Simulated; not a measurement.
**RaTe (WC-type structure)**

The computed numbers are results of PBEsol, scalar-relativistic (no spin polarisation) in a plane-wave PAW code at 600 eV, Γ-centred 6×6×6 mesh, 0.05 eV Gaussian smearing; PAW files: the program's generated set soft_2.

```
Ra Te
1.0
     4.84598    0.00000    0.00000
    -2.42299    4.19674    0.00000
     0.00000    0.00000    4.45421
Ra Te
1 1
Direct
  0.00000 0.00000 0.00000
  0.66667 0.33333 0.50000
```

This is a trial structure: the heavier alkaline earths' oxides and chalcogenides take the rock-salt structure.

Cell and atoms are those of this level's equilibrium.

The cell has space group P-6m2 (read at 0.01 Å). In it the stress is -0.01, -0.01, -0.05, 0.00, 0.00, 0.00 GPa and the largest force component 0.000 eV/Å. Each change below starts from this cell, without further relaxation. Stress is in GPa, positive in compression, in the order xx, yy, zz, yz, xz, xy; energies are counted from the cell above.

**Question.** What happens when atom 1 (Ra) is moved by 0.02 Å along z?

**Answer.** The energy changes by 0.4 meV per cell, and the force on it along the shift is -0.0424 eV/Å (−F/u = 2.12 eV/Å²). Stress: 0.00, 0.00, -0.05, 0.00, 0.00, 0.00.
```
atom  Fx (eV/Å)     Fy      Fz
 Ra1      0.000  0.000  -0.042
 Te2      0.000  0.000   0.042
```

**Question.** A single strain component, atoms carried along, gave the stress 0.16, 0.16, 0.66, 0.00, 0.00, 0.00. Which component, and about how large?

**Answer.** An engineering strain of -1 % in zz; the energy changes by 1.7 meV per cell.

 Spin–orbit coupling, which matters for such heavy elements, is left out.

Time and hardware: 3 timed runs behind this (PBEsol single point; inputs of 2 atoms) took 4.3 to 17 s of wall time each, on 4 threads of Arm Neoverse V1. Launch command: `dft run input.yaml --threads 4 --pin off --max-ram 4096MiB --backend cpu --events-out ev --progress --plain --runs-dir out`. The hosts were shared, and the program was a development build.
